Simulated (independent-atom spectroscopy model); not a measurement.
Line intensities are computed for a thin foil, without absorption or detector efficiency. Only a fixed set of main lines is modelled (Kα, Kβ; from Sc Lℓ, Lη, Lα, Lβ1-4,6,15, Lγ1-3; from Gd Mα and Mβ, which are rough), and Siegbahn partners within 80 eV are merged at their weighted mean. Lines under 0.5 % are left out. Conditions: 120 keV beam, spectrum up to 20 keV.

Question: Every element of the compound shows at least one peak. Which elements are present, and in what ratio?

```csv
energy (keV),relative intensity
0.677,100.0
1.041,40.3
3.045,1.0
3.443,26.7
3.663,11.3
3.734,4.7
3.905,3.2
4.132,1.4
4.376,0.92
```

In this model the signal per atom, relative to the largest, is 0.625 for the peak at 0.677, 0.756 for the peak at 1.041, 1.00 for the peak at 3.443.

Answer: Na₂SnF₆. Assignments: 0.677 F Kα1,2, 1.041 Na Kα1,2, 3.045 Sn Lℓ, 3.443 Sn Lα1,2, 3.663 Sn Lβ1, 3.734 Sn Lβ3,4, 3.905 Sn Lβ2,15, 4.132 Sn Lγ1, 4.376 Sn Lγ2,3. Intensity over signal per atom gives F 100.0/0.625 ≈ 160, Na 40.3/0.756 ≈ 53, Sn 26.7/1.00 ≈ 27, in the ratio 6 : 2 : 1.
